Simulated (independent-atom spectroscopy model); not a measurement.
Calculated: angle-resolved photoelectron peak ratio of a uniform film on a substrate, with effective attenuation lengths from TPP-2M inelastic mean free paths (nominal band gaps) corrected for elastic scattering by the single-scattering albedo, Dirac-Hartree-Slater cross sections, magic-angle geometry in the dipole approximation. Angles are from the surface normal. Film W (17.64 g/cm³) on SiO₂ (2.2 g/cm³), photon energy 1486.7 eV, peaks W 4d5/2 (film) and O 1s (substrate).

Attenuation lengths: 1.34 nm for the film peak in the film, 1.09 nm for the substrate peak in the film and 2.59 nm in the substrate.

Question: The model is R = R∞·[1 − exp(−d/(L_f cos θ))]/exp(−d/(L_s cos θ)), with L_f and L_s the lengths of the film and substrate peaks in the film, and R∞ = 2.242 the ratio of the two bulk signals. How thick is the film?

| emission angle (°) | film/substrate ratio |
| --- | --- |
| 0 | 5.22 |
| 10 | 5.37 |
| 20 | 5.86 |
| 30 | 6.88 |
| 40 | 8.86 |
| 45 | 10.6 |
| 50 | 13.2 |
| 55 | 17.5 |

Answer: d = 1.4 nm. At normal emission 1 − exp(−d/L_f) = 0.648 and exp(−d/L_s) = 0.278, which gives R ≈ 5.22.
